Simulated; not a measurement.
BaTiO₃:
```yaml
crystal:
  lattice:
    - [3.95548, 0.00000, 0.00000]
    - [0.00000, 3.95548, 0.00000]
    - [0.00000, 0.00000, 4.04600]
  atoms:
    - { symbol: Ba, position: [0.50000, 0.50000, 0.58272] }
    - { symbol: Ti, position: [0.00000, 0.00000, 0.09791] }
    - { symbol: O, position: [0.00000, 0.50000, 0.06335] }
    - { symbol: O, position: [0.50000, 0.00000, 0.06335] }
    - { symbol: O, position: [0.00000, 0.00000, 0.55266] }
```

Cartesian axes are those of the cell as given.

Problem. Give the high-frequency dielectric tensor and the Born effective charge tensors of the independent atoms from DFPT, the unnamed program at the PBEsol level (PAW).

Solution. 
ε∞:
```
6.44  0.00  0.00
0.00  6.44  0.00
0.00  0.00  5.73
```
Z* of atom 1 (Ba), rows: field, columns: displacement, in e:
```
2.76  0.00  0.00
0.00  2.76  0.00
0.00  0.00  2.86
```
Z* of atom 2 (Ti), rows: field, columns: displacement, in e:
```
7.03  0.00  0.00
0.00  7.03  0.00
0.00  0.00  5.73
```
Z* of atom 3 (O), rows: field, columns: displacement, in e:
```
-2.15   0.00   0.00
 0.00  -5.61   0.00
 0.00   0.00  -1.96
```
Z* of atom 5 (O), rows: field, columns: displacement, in e:
```
-2.03   0.00   0.00
 0.00  -2.03   0.00
 0.00   0.00  -4.66
```

Space group P4mm. Symmetry was held in the PBEsol relaxation. No spin polarisation was allowed. Scalar-relativistic: spin–orbit coupling is off unless named, which matters more the heavier the elements.

Potentials: the earlier of the program's two PAW sets. The files were generated under PBE; for other functionals the program regenerates the frozen cores, and for LDA and PBEsol the local potential too.
